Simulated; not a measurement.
Rb2H6Pt in space group Fm-3m (No. 225; Rb on 8c, H on 24e, Pt on 4a) at seven volumes, the unnamed program at the r²SCAN level (PAW), atoms relaxed at each in a fixed cubic cell. One row is withheld.

| V (Å³/atom) | P (GPa) | gap on the k-mesh (eV) |
|---|---|---|
| 15.563 | 1.89 | 4.31 |
| 16.076 | 1.15 | 4.35 |
| 16.589 | 0.52 | 4.39 |
| 17.102 | 0.00 | 4.41 |
| 17.615 | ? | ? |
| 18.128 | -0.82 | 4.46 |
| 18.641 | -1.15 | 4.47 |

Question: Fit the shown pressures and predict the withheld one.

Answer: P = (3/2)B₀(x^(7/2) − x^(5/2))[1 + (3/4)(B′ − 4)(x − 1)] with x = (V₀/V)^(2/3). Least squares on the six rows gives V₀ = 17.100 Å³/atom, B₀ = 16.2 GPa, B′ = 4.57. At V = 17.615, x = 0.9804 and P = -0.45 GPa. The run itself gave -0.45 GPa.

Question: Do the same for the gap.

Answer: A parabola in y = ln(V/V₀) gives E_g = 4.41 + (0.9)y + (-3)y² eV; at y = 0.0297 that is 4.44 eV. The run gave 4.44 eV.

The first step of the workflow began from a Materials Project structure, measured or hypothetical; the Crystallography Open Database copy checked does not list it. Its standing as an ambient phase is unchecked. The r²SCAN relaxation kept the symmetry of its start; whether a distortion lowers the energy is not shown. No spin polarisation was allowed. Spin–orbit coupling is left out wherever it is not named.

Potentials: the later of the program's two PAW sets.
